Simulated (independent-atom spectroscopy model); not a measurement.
## X-ray reflectivity of Be / Au / Sc / MgO / Al₂O₃

Calculated: specular X-ray reflectivity by Parratt recursion with Névot-Croce roughness and Henke factors; no beam divergence or background; θ is the grazing angle of incidence, not 2θ. Photon energy 8047.8 eV; layers from the top.

```tsv
layer	density (g/cm³)	thickness (nm)	roughness of its top (nm)
Be	1.62	2.94	0.77
Au	18.75	3.78	0.42
Sc	2.79	2.67	0.28
MgO	3.15	35.8	0.36
Al₂O₃	3.95	substrate	0.11
```

(θ (°), log₁₀ R): (0.070, -0.01), (0.090, -0.01), (0.110, -0.02), (0.130, -0.02), (0.150, -0.02), (0.170, -0.03), (0.190, -0.03), (0.210, -0.04), (0.230, -0.04), (0.250, -0.05), (0.270, -0.23), (0.290, -0.12), (0.310, -0.16), (0.330, -0.16), (0.350, -0.21), (0.370, -0.26), (0.390, -0.26), (0.410, -0.29), (0.430, -0.34), (0.450, -0.39), (0.470, -0.41), (0.490, -0.43), (0.510, -0.48), (0.530, -0.54), (0.550, -0.58), (0.570, -0.61), (0.590, -0.65), (0.610, -0.71), (0.630, -0.78), (0.650, -0.82), (0.670, -0.86), (0.690, -0.90), (0.710, -0.98), (0.730, -1.05), (0.750, -1.10), (0.770, -1.14), (0.790, -1.19), (0.810, -1.27), (0.830, -1.35), (0.850, -1.42)

The reflectivity stays below one half from 0.43° on. Away from its ends the grid shows 1 minimum deeper than 0.02 in log₁₀ R, and log₁₀ R is -1.4 at 0.85°.
